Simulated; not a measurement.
## TiHg: pressure against volume

TiHg, P4/mmm, a = 2.962 Å, c = 4.064 Å. The structure is a COD entry; whether it is the stable form wasn't checked. The program: PBEsol, PAW, 420 eV, Γ-centred 14×14×10 mesh on 2 atoms, Gaussian smearing 0.10 eV; no spin polarisation. Shape and atoms are relaxed at each volume; pressure is positive in compression.

```
V (Å³/atom) P (GPa)
     15.688    21.61
     16.222    14.72
     16.757     8.94
     17.292     4.08
     17.827     0.00
     18.362        ?
     18.896    -6.29
     19.610    -9.39
```

Problem. Take V0 = 17.827 Å³/atom, fit the third-order Birch–Murnaghan form to the other rows, and predict the missing pressure.

Solution. With the Eulerian strain f = ½[(V0/V)^(2/3) − 1] and y = P/[3f(1 + 2f)^(5/2)], the form is the line y = B0 + 1.5 B0 (B0′ − 4) f. Rows (f, y): 0.04447, 130.9; 0.03246, 129.2; 0.02106, 127.6; 0.01026, 126.0; -0.01904, 121.3; -0.03079, 119.2. Means f = 0.009737, y = 125.70; Σ(Δf)² = 0.004322, ΣΔfΔy = 0.6719; the slope is their ratio. y = 124.2 + 155.5 f GPa, so B0 = 124.2 GPa and B0′ = 4 + 2 × (155.5)/(3 × 124.2) = 4.83. At V = 18.362, f = -0.00976, y = 122.68 and P = -3.42 GPa. The run gave -3.42 GPa, the same to the digits shown.

Spin–orbit coupling is left out, which can shift energies with elements as heavy as these.

Wall times with 2 atoms in the input, where recorded: PBEsol fixed-volume relaxation (7 runs), 18 to 28 s each; PBEsol cell relaxation, 43 s. They ran on one thread of Arm Neoverse V1 or Arm Neoverse V2. The times give a sense of scale, and aren't a controlled comparison. The hosts were shared, and the program was a development build.
